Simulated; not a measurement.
Relaxed-ion elastic tensor of Co₃Mo (Cu3Au type, Pm-3m) in GPa (Voigt order), DFT-PBEsol with PAW potentials; density 10.19 g/cm³, 11.11 Å³ per atom.

```csv
,1,2,3,4,5,6
1,447,213,213,0.0,0.0,0.0
2,213,447,213,0.0,0.0,0.0
3,213,213,447,0.0,0.0,0.0
4,0.0,0.0,0.0,193,0.0,0.0
5,0.0,0.0,0.0,0.0,193,0.0
6,0.0,0.0,0.0,0.0,0.0,193
```

**Question.** Is the crystal mechanically stable?

**Answer.** Yes: the smallest eigenvalue of C is 193 GPa.

**Question.** Work out the Voigt, Reuss and Hill averages.

**Answer.** K_V = 291, K_R = 291, K_H = 291; G_V = 163, G_R = 153, G_H = 158 GPa.

**Question.** Give Young's modulus, Poisson's ratio, Pugh's ratio and the universal anisotropy index.

**Answer.** E = 9KG/(3K + G) = 401 GPa; ν = 0.27; K/G = 1.84 (near the Pugh limit of 1.75, no verdict); A_U = 5G_V/G_R + K_V/K_R − 6 = 0.31.

**Question.** Estimate the sound speeds and the Debye temperature.

**Answer.** v_l = √((K + 4G/3)/ρ) = 7020 m/s, v_t = √(G/ρ) = 3940 m/s, mean 4380 m/s; Θ = (h/k)(3n/4πV)^(1/3) v_m = 585 K.

The cell is a constructed one: a structure type filled with these elements; the Crystallography Open Database copy checked does not list it. COD files the formula under space group No. 194. Its standing as an ambient phase is unchecked. The PBEsol relaxation kept the symmetry of its start, as lowered by the spin order; its stability against distortions is not shown here. The final state is ferrimagnetic, the only order run, not a proven ground state. As this level gives no gap, shear constants depend on the k-mesh and smearing (Fermi–Dirac, 0.1 eV here).

Potentials: the earlier of the program's two PAW sets. The files were generated under PBE; for other functionals the program regenerates the frozen cores, and for LDA and PBEsol the local potential too.
